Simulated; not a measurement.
Mg$_{2}$Si (antifluorite type, space group Fm-3m)

```
CELL_PARAMETERS angstrom
      0.00000     3.16894     3.16894
      3.16894     0.00000     3.16894
      3.16894     3.16894     0.00000
ATOMIC_POSITIONS crystal
  Si 0.00000 0.00000 0.00000
  Mg 0.25000 0.25000 0.25000
  Mg 0.75000 0.75000 0.75000
```

In this cell atom 1 (Si, nearest neighbour Mg at 2.744 Å; its periodic images, 4.5 Å or more away, move with it) is moved by s towards the nearest neighbour, unit vector (-0.577, 0.577, 0.577); all other atoms and the cell stay fixed.

Calculation: r2SCAN (plane waves to 500 eV, PAW, scalar-relativistic). k mesh 7×7×7 (Γ-centred), Fermi-Dirac smearing 0.05 eV. Energies are smeared free energies. Mg2Si was relaxed with its symmetry unable to fall. ΔE is measured from the undisplaced structure.

Successive frames, forces in eV/Å:

```json
[
 {"frame": "s = 0.270 Å", "ΔE (meV/cell)": "205.7", "F on Si1": "(0.936, -0.936, -0.936)", "F on Mg2": "(-0.256, 0.256, 0.256)", "F on Mg3": "(-0.680, 0.680, 0.680)"},
 {"frame": "s = 0.216 Å", "ΔE (meV/cell)": "128.7", "F on Si1": "(0.716, -0.716, -0.716)", "F on Mg2": "(-0.225, 0.225, 0.225)", "F on Mg3": "(-0.492, 0.492, 0.492)"},
 {"frame": "s = 0.162 Å", "ΔE (meV/cell)": "71.1", "F on Si1": "(0.519, -0.519, -0.519)", "F on Mg2": "(-0.185, 0.185, 0.185)", "F on Mg3": "(-0.333, 0.333, 0.333)"},
 {"frame": "s = 0.108 Å", "ΔE (meV/cell)": "31.2", "F on Si1": "(0.337, -0.337, -0.337)", "F on Mg2": "(-0.136, 0.136, 0.136)", "F on Mg3": "(-0.201, 0.201, 0.201)"}
]
```

Problem. What are the energy and the forces in the next frame, s = 0.054 Å?

Solution. ΔE (meV/cell) = 7.7.

| atom | Fx | Fy | Fz |
|---|---|---|---|
| Si1 | 0.166 | -0.166 | -0.166 |
| Mg2 | -0.075 | 0.075 | 0.075 |
| Mg3 | -0.091 | 0.091 | 0.091 |

(For displaced atoms, the force is minus the slope of the energy, and its curvature is a force constant, which sets phonon frequencies.)
